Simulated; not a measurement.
One stationary structure of SiNi$_{2}$. Space group P6₃/mmc (No. 194), AFLOW prototype AB2_hP6_194_c_ad (B8_2, as in InNi2). Level of theory: PBEsol (plane waves to 420 eV, PAW, scalar-relativistic).

```xyz
6
Lattice="3.8686 0.0000 0.0000 -1.9343 3.3503 0.0000 0.0000 0.0000 4.9167" Properties=species:S:1:pos:R:3 pbc="T T T"
Si     0.0000     2.2335     1.2292
Si     1.9343     1.1168     3.6875
Ni     0.0000     0.0000     0.0000
Ni     0.0000     0.0000     2.4583
Ni     0.0000     2.2335     3.6875
Ni     1.9343     1.1168     1.2292
```

| Item | Result |
|---|---|
| Volume per atom | 10.62 Å³ |
| Band gap | no gap (metallic) |
| Density of states at the Fermi level | about 0.59 states/eV/atom (0.05 eV Fermi–Dirac broadening, 14×14×10 k-mesh) |
| Magnetic moment | zero (the starting moments vanished) |
| Shortest distances | Ni–Si 2.23 Å; Ni–Ni 2.46 Å; Si–Si 3.32 Å |
| k-mesh | 14×14×10 |

Band energies at high-symmetry points (eV from the Fermi level; labels of this space group; no spin-orbit coupling), from −5 eV up to 3.9 eV:

```tsv
point	energies
Γ	-4.05 -4.05 -4.00 -3.87 -3.87 -3.35 -3.35 -2.06 -2.06 -1.93 -1.41 -1.41 -1.39 -1.39 -1.31 -0.63 -0.63 0.15 2.73 2.73 2.73 2.89 2.89 3.28
M	-4.50 -4.42 -4.14 -3.87 -3.86 -3.29 -3.26 -2.79 -2.61 -2.59 -2.39 -2.29 -2.02 -1.70 -1.56 -1.53 -1.37 -1.24 -1.04 -0.70 -0.56 1.22 1.87 3.00 3.77
K	-4.35 -4.35 -4.30 -3.28 -3.07 -2.89 -2.89 -2.58 -2.31 -2.31 -2.10 -2.10 -1.96 -1.84 -1.63 -1.63 -1.27 -1.27 -0.56 0.52 0.52 1.54 1.54
A	-4.90 -4.90 -4.90 -4.90 -4.38 -4.38 -3.37 -3.37 -3.37 -3.37 -1.80 -1.80 -1.45 -1.45 -1.45 -1.45 -1.28 -1.28 -1.28 -1.28 2.21 2.21 3.32 3.32 3.32 3.32
L	-4.43 -4.43 -4.04 -4.04 -3.34 -3.34 -3.13 -3.13 -2.46 -2.46 -2.35 -2.35 -1.74 -1.74 -1.74 -1.74 -1.29 -1.29 -0.93 -0.93 0.97 0.97 2.95 2.95
H	-3.99 -3.99 -3.24 -3.24 -2.95 -2.95 -2.59 -2.59 -2.32 -2.32 -1.71 -1.71 -1.38 -1.38 -1.32 -1.32 -1.16 -1.16 -0.21 -0.21
```

No spin polarisation in the result: the starting moments vanished. A magnetic state may lie lower.

The run could not lose the symmetry of its start.

All atoms sit on sites fixed by symmetry, so only the cell could relax.

The first start was generated by placing the elements on the sites of a structure type. A measured structure of SiNi2 has the same space group, P6₃/mmc (No. 194); the sites were not compared with it.
